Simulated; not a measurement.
## LaNbO4 (space group I4_1/a): frozen-phonon scan

LaNbO$_{4}$ (space group I4_1/a)

```
LaNbO4
1.0
   -2.66349     2.66349     5.65752
    2.66349    -2.66349     5.65752
    2.66349     2.66349    -5.65752
La Nb O
2 2 8
Direct
  0.00000   0.00000   0.00000
  0.75000   0.25000   0.50000
  0.50000   0.50000   0.00000
  0.25000   0.75000   0.50000
  0.65172   0.58024   0.40942
  0.33024   0.42082   0.42852
  0.17082   0.24230   0.59058
  0.99230   0.90172   0.57148
  0.09828   0.66976   0.09058
  0.41976   0.82918   0.07148
  0.57918   0.00770   0.90942
  0.75770   0.34828   0.92852
```

The atoms are displaced by Q × the pattern below (from a DFPT mode at Γ, largest move 1; Q in Å), at fixed cell.

```csv
atom,x,y,z
La1,0.000,0.000,-0.296
La2,0.000,0.000,0.296
Nb3,0.000,0.000,1.000
Nb4,0.000,0.000,-1.000
O5,-0.577,-0.113,0.482
O6,-0.113,0.577,-0.482
O7,0.577,0.113,0.482
O8,0.113,-0.577,-0.482
O9,0.577,0.113,-0.482
O10,0.113,-0.577,0.482
O11,-0.577,-0.113,-0.482
O12,-0.113,0.577,0.482
```

Computed with LDA (plane waves to 420 eV, PAW, scalar-relativistic). k mesh 7×7×7 (Γ-centred), Fermi-Dirac smearing 0.05 eV. The energy includes the smearing's −TS. Stress and pressure are positive under compression. LaNbO4 is run without spin polarisation. LaNbO4 was relaxed with its symmetry unable to fall. This is one of several known forms of LaNbO4; the measured ambient cells at hand have space group No. 15. ΔE is measured from the undisplaced structure.

```
Q (Å)   ΔE (eV/cell)  −dE/dQ from forces (eV/Å)  P (GPa)
------  ------------  -------------------------  -------
-0.100        0.0274                      0.574    -0.13
-0.083        0.0187                      0.465    -0.09
-0.067        0.0119                      0.363    -0.06
-0.050        0.0066                      0.267    -0.03
-0.033        0.0029                      0.176    -0.01
-0.017        0.0007                      0.087     0.00
0.000         0.0000                      0.000     0.00
0.017         0.0007                     -0.087     0.00
0.033         0.0029                     -0.176    -0.01
0.050         0.0066                     -0.267    -0.03
0.067         0.0119                     -0.363    -0.06
0.083         0.0187                     -0.465    -0.09
0.100         0.0274                     -0.574    -0.13
```

Key numbers:

The energy at Q = 0.100 Å is 27.4 meV/cell. Space group of the distorted cell: C2/c (No. 15), lowered from I4_1/a. Symmetry of the curve: even: the same for both signs. Shape of the curve: a single well with its minimum at or next to zero displacement. Harmonic wavenumber from the curvature (finite differences): 71 cm⁻¹. Wavenumber by perturbation theory (DFPT, on another k mesh): 71 cm⁻¹.

(For displaced atoms, the force is minus the slope of the energy, and its curvature is a force constant, which sets phonon frequencies.)
